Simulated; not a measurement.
An input:

Input:
```yaml
crystal:
  lattice:
    - [1.8557055716, -5.3735724727, 0.0]
    - [1.8557055716, 5.3735724727, 0.0]
    - [0.0, 0.0, 4.234162428]
  atoms:
    - { symbol: As, position: [0.1126659473, 0.8873340527, 0.0546719834] }
    - { symbol: As, position: [0.8873340527, 0.1126659473, 0.9453280166] }
    - { symbol: As, position: [0.3873340527, 0.6126659473, 0.5546719834] }
    - { symbol: As, position: [0.6126659473, 0.3873340527, 0.4453280166] }
kpoints:
  mp_grid: { grid: [12, 12, 10] }
  band_path:
    path:
      - [[0.0, 0.0, 0.0], [-0.5, 0.5, 0.0], [-0.2798148021, 0.7201851979, 0.0]]  # Γ-Y-C_0
      - [[0.2798148021, 0.2798148021, 0.0], [0.0, 0.0, 0.0], [0.0, 0.0, 0.5], [0.2798148021, 0.2798148021, 0.5]]  # Σ_0-Γ-Z-A_0
      - [[-0.2798148021, 0.7201851979, 0.5], [-0.5, 0.5, 0.5], [-0.5, 0.5, 0.0]]  # E_0-T-Y
      - [[0.0, 0.0, 0.0], [0.0, 0.5, 0.0], [0.0, 0.5, 0.5], [0.0, 0.0, 0.5], [-0.5, 0.5, 0.5]]  # Γ-S-R-Z-T
    npoints: 10
basis: { xc_grid: 2 }
hamiltonian:
  xc: lda
  pseudopotentials: { kind: paw }
scf:
  n_extra_bands: 8
  convergence: { dr2_threshold: 0.0000000001 }
  occupations: { method: gaussian, width: 0.05 }
checkpoint: { write: metal.run }
output:
  forces: true
  stress: true
  eigenvalues: true
  cutoff_correction: 700 eV
  dos:
    e_range: [-15.0, 12.0]
    de: 0.05
    nscf_kmesh: { grid: [18, 18, 15] }
    projected: { site_lists: { cell: [As] } }
```

Task: How many symmetry operations and irreducible k-points will the run report?

Result: 8 operations, 258 of 1440 k-points.

Task: With a cutoff of 420 eV, how many plane waves at Γ?

Result: 1645.

It took very roughly 2.3 core-minutes on shared server cores.

Space group Cmce. The workflow started from a Materials Project entry (that database holds measured and hypothetical structures alike); the Crystallography Open Database files this formula in space group No. 64, but the cells were not matched. It is not the phase usual at ambient conditions (space group No. 166). The cell was relaxed with LDA under the symmetry of its start; whether a distortion lowers the energy is not shown. A crystal of weakly bound layers computed without a dispersion correction: the cell and the soft elastic constants depend strongly on that.

Potentials: the later of the program's two PAW sets.

The program is a plane-wave DFT code.
